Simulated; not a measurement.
TiTe2 as a free-standing sheet: computed properties

TiTe2:
```yaml
crystal:
  lattice:
    - [7.51009, 0.00000, 0.00000]
    - [-3.75504, 6.50393, 0.00000]
    - [0.00000, 0.00000, 33.00000]
  atoms:
    - { symbol: Te, position: [0.33333, 0.16670, 0.44723] }
    - { symbol: Te, position: [0.33333, 0.66667, 0.44723] }
    - { symbol: Te, position: [0.83330, 0.16663, 0.44723] }
    - { symbol: Te, position: [0.83337, 0.66667, 0.44723] }
    - { symbol: Ti, position: [0.00000, 0.00000, 0.50000] }
    - { symbol: Ti, position: [0.00000, 0.50037, 0.50000] }
    - { symbol: Ti, position: [0.50037, 0.00000, 0.50000] }
    - { symbol: Ti, position: [0.49963, 0.49963, 0.50000] }
    - { symbol: Te, position: [0.16670, 0.33333, 0.55277] }
    - { symbol: Te, position: [0.16663, 0.83330, 0.55277] }
    - { symbol: Te, position: [0.66667, 0.33333, 0.55277] }
    - { symbol: Te, position: [0.66667, 0.83337, 0.55277] }
```
The layer is periodic in x and y and isolated along z.

Method: PBE (plane waves, PAW). Lattice and atoms are relaxed at this level; other levels are named.

Structure:

```json
{
  "In-plane lattice": "a = 7.510 Å (2×2 cell)",
  "distance_between_the_outermost_nuclei": "3.48 Å"
}
```

Electronic structure:

```json
{
  "electronic_character": "metallic",
  "work_function": "4.82 eV",
  "Gap with spin–orbit coupling": "none"
}
```

Space group P321. The layer was set up as 1T with a 2×2 distortion, but in the relaxed cell the distortion has all but vanished: this is nearly the plain 1T layer (P-3m1) in a 2×2 cell. The layer was typed in or built on a layer type; whether it exists free-standing was not checked. The cell was relaxed with PBE under the symmetry of its start; whether a distortion lowers the energy is not shown. No spin polarisation was allowed. Spin–orbit coupling is left out wherever it is not named.

Potentials: the later of the program's two PAW sets.
